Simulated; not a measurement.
BaS:
```xyz
4
Lattice="5.2629 0.0000 0.0000 -2.6314 4.5578 0.0000 0.0000 0.0000 33.0000" Properties=species:S:1:pos:R:3 pbc="T T F"
Ba     0.0000     3.0385    14.9429
S      2.6314     1.5193    14.9900
S      0.0000     3.0385    18.0100
Ba     2.6314     1.5193    18.0571
```
The layer is periodic in x and y and isolated along z.

Relaxed with PBE.

Question: All from the unnamed program at the PBE level (PAW), unless another level is named. Give the electron effective mass, in the valley at Γ.

Answer: 0.63 mₑ.

Question: Give the electron affinity (Kohn–Sham).

Answer: 1.39 eV.

Question: Predict the gap with spin–orbit coupling.

Answer: 2.73 eV.

Space group P-3m1. The layer was typed in or built on a layer type; whether it exists free-standing was not checked. Symmetry was held in the PBE relaxation; its stability against distortions is not shown here. Scalar-relativistic: spin–orbit coupling is off unless named, which matters more the heavier the elements.

Potentials: the later of the program's two PAW sets.
